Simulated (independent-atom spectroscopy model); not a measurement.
X-ray reflectivity of Ru / SiC

Calculated: specular X-ray reflectivity by Parratt recursion with Névot-Croce roughness and Henke factors; no beam divergence or background; θ is the grazing angle of incidence, not 2θ. Photon energy 8047.8 eV; layers from the top.

```tsv
layer	density (g/cm³)	thickness (nm)	roughness of its top (nm)
Ru	11.76	17.7	0.49
SiC	3.21	substrate	0.55
```

(θ (°), log₁₀ R): (0.100, -0.01), (0.150, -0.02), (0.200, -0.03), (0.250, -0.04), (0.300, -0.06), (0.350, -0.08), (0.400, -0.11), (0.450, -0.21), (0.500, -0.69), (0.550, -1.14), (0.600, -1.04), (0.650, -1.65), (0.700, -2.12), (0.750, -1.65), (0.800, -1.77), (0.850, -2.41), (0.900, -2.79), (0.950, -2.26), (1.000, -2.25), (1.050, -2.68), (1.100, -3.53), (1.150, -2.93), (1.200, -2.70), (1.250, -2.88), (1.300, -3.50), (1.350, -3.83), (1.400, -3.26), (1.450, -3.18), (1.500, -3.47), (1.550, -4.21), (1.600, -4.07), (1.650, -3.65), (1.700, -3.66), (1.750, -4.02), (1.800, -4.77), (1.850, -4.37), (1.900, -4.06), (1.950, -4.13), (2.000, -4.55), (2.050, -5.20)

The reflectivity stays below one half from 0.5° on. Away from its ends the grid shows 7 minima deeper than 0.02 in log₁₀ R, and log₁₀ R is -5.2 at 2.05°.
